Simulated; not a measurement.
Electric field gradients in Li2V2O5F2

The cell is a computed structure from the Materials Project (it need not be an observed phase), atoms as given.

```yaml
crystal:
  lattice:
    - [5.63653, 0.00000, 0.00000]
    - [2.23106, 5.55866, 0.00000]
    - [0.17712, 2.65705, 9.77571]
  atoms:
    - { symbol: Li, position: [0.07646, 0.18925, 0.60503] }
    - { symbol: Li, position: [0.88279, 0.26855, 0.91556] }
    - { symbol: Li, position: [0.11721, 0.73145, 0.08444] }
    - { symbol: Li, position: [0.92354, 0.81075, 0.39497] }
    - { symbol: V, position: [0.39975, 0.24261, 0.90610] }
    - { symbol: V, position: [0.46916, 0.39338, 0.39470] }
    - { symbol: V, position: [0.53084, 0.60662, 0.60530] }
    - { symbol: V, position: [0.60025, 0.75739, 0.09390] }
    - { symbol: O, position: [0.29610, 0.97038, 0.99491] }
    - { symbol: O, position: [0.23261, 0.29588, 0.43178] }
    - { symbol: O, position: [0.56712, 0.38006, 0.77575] }
    - { symbol: O, position: [0.69275, 0.30528, 0.53854] }
    - { symbol: O, position: [0.25726, 0.45810, 0.98607] }
    - { symbol: O, position: [0.74274, 0.54190, 0.01393] }
    - { symbol: O, position: [0.30725, 0.69472, 0.46146] }
    - { symbol: O, position: [0.43288, 0.61994, 0.22425] }
    - { symbol: O, position: [0.76739, 0.70412, 0.56822] }
    - { symbol: O, position: [0.70390, 0.02962, 0.00509] }
    - { symbol: F, position: [0.12627, 0.29739, 0.77385] }
    - { symbol: F, position: [0.68746, 0.14057, 0.32090] }
    - { symbol: F, position: [0.31254, 0.85943, 0.67910] }
    - { symbol: F, position: [0.87373, 0.70261, 0.22615] }
```

Atoms are numbered from 1 in the order listed; like atoms form one site, named after its first atom.

Level of theory: DFT, PBE, plane waves and PAW, scalar-relativistic, 420 eV cutoff, Γ-centred 4×4×2 k-points, Fermi–Dirac smearing 0.02 eV.

V_zz is the principal component of the electric field gradient with the largest magnitude, η = (V_xx − V_yy)/V_zz and C_Q = eQV_zz/h. Directions are in the Cartesian axes of the cell vectors above, for the atom listed; none is given where the gradient is under 0.02 or η is above 0.95.

| site | first atom | first shell | V_zz (10²¹ V/m²) | η | direction of V_zz (x, y, z) |
| --- | --- | --- | --- | --- | --- |
| Li1 | 1 | 2 F at 1.89–2.03 Å, 2 O at 2.02–2.08 Å; also 2 O at 2.85–3.30 Å | -0.098 | 0.84 | 0.53 -0.48 0.70 |
| Li2 | 2 | 1 F at 1.99 Å, 4 O at 2.03–2.35 Å | -0.075 | 0.78 | -0.47 0.22 0.85 |
| V5 | 5 | 4 O at 1.64–1.94 Å, 1 F at 1.94 Å | 3.23 | 0.35 | 0.55 0.38 0.75 |
| V6 | 6 | 4 O at 1.65–1.98 Å, 1 F at 1.87 Å | 4.29 | 0.29 | -0.13 0.94 0.31 |
| O9 | 9 | 2 V at 1.83–1.94 Å, 2 Li at 2.07–2.35 Å | -4.88 | 0.09 | 0.00 0.67 0.74 |
| O10 | 10 | 1 V at 1.65 Å, 1 Li at 2.02 Å, angle 135°; also 1 Li at 2.85 Å | -2.42 | 0.44 | 0.02 -0.20 0.98 |
| O11 | 11 | 2 V at 1.82–1.87 Å, 1 Li at 2.09 Å; also 1 Li at 3.30 Å | 4.45 | 0.88 | -0.34 -0.36 0.87 |
| O12 | 12 | 2 V at 1.78–1.98 Å, 1 Li at 2.08 Å | -5.35 | 0.15 | 0.71 0.35 -0.60 |
| O13 | 13 | 1 V at 1.64 Å, 1 Li at 2.03 Å, angle 174°; also 1 Li at 2.92 Å | 1.13 | 0.64 | 0.72 -0.68 -0.14 |
| F19 | 19 | 1 V at 1.94 Å, 2 Li at 1.99–2.03 Å | 8.36 | 0.58 | 0.72 0.07 0.69 |
| F20 | 20 | 1 V at 1.87 Å, 1 Li at 1.89 Å, angle 135° | 7.73 | 0.27 | -0.34 0.90 0.27 |

At F19 V_zz points along its one bond to V (within 4°).

The largest force is 1.3 eV/Å, so the atoms aren't at the calculated equilibrium and relaxing them would move these values. With these PAW files V_zz is typically within 2 to 3 % of all-electron values, but misses above 10 % occur on Li.

Hardware: 1 thread of Intel Xeon Platinum 8259CL CPU @ 2.50GHz (Skylake/Cascade Lake) (x86_64; 4 cores open to the job, memory cap 2.5 GiB, no GPU), a shared host with a load of 0.8 a core. Wall time 66 s, CPU time 66 s, peak memory 0.92 GiB.
